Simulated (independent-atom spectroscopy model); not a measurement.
ZnBi₂O₄: ion backscattering

Material: ZnBi₂O₄, density 8.16 g/cm³ (from a DFT-relaxed cell). Simulated ion backscattering from a thin film (Rutherford cross sections with L'Ecuyer screening, mean atomic weights, no energy loss or resonances); ideal resolution, and atoms about as light as the ion give no peak.

Conditions: 0.2 MeV ¹H ions, scattering angle 170°.

```
energy (keV)  assignment  relative intensity  kinematic factor  cross section (b/sr)
       155.7           O                 2.0            0.7786                  2.08
       188.1          Zn                 7.0            0.9407                  28.9
       196.2          Bi               100.0            0.9810                   206
```
